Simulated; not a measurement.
Input:

KMgF$_{3}$ (cubic perovskite, space group No. 221), a = b = c = 3.9807 Å, α = β = γ = 90.00°.

This is the r²SCAN-relaxed structure.

**Question.** All from the unnamed program at the r²SCAN level (PAW), unless another level is named. Estimate the static dielectric constant ε0 (ions relaxed, cell fixed).

**Answer.** 6.15.

**Question.** What about the electronic dielectric constant ε∞ (DFPT)?

**Answer.** 2.03.

**Question.** Predict the Born charges (a third of the trace).

**Answer.** K +1.18, Mg +2.01, F -1.06 e.

Space group Pm-3m (cubic perovskite). Symmetry was held in the r²SCAN relaxation; phonons on a q-mesh show no instability.

Potentials: the later of the program's two PAW sets.
